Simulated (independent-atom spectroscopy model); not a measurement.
Microprobe k-ratios of LiAlH₄

Material: LiAlH₄, density 1.163 g/cm³ (from a DFT-relaxed cell). Simulated microprobe data: single-scattering Monte Carlo (8000 tracks, Dirac elastic cross sections, Joy-Luo stopping), k-ratios against notional pure-element standards, absorption on the way out, no fluorescence or Coster-Kronig feeding. H to Be give no line.

Beam 20 keV at normal incidence, take-off angle 40°.

| line | mass share (%) | k-ratio | k / mass fraction | escaping fraction | mean depth (nm) |
| --- | --- | --- | --- | --- | --- |
| Al Kα | 71.1 | 0.625 | 0.88 | 0.88 | 2400 |

Run: 0.52 s of CPU time on 1 thread of Intel(R) Xeon(R) Processor @ 2.60GHz (shared host), peak memory 0.87 GiB. The time includes the standards where they had not yet been cached.
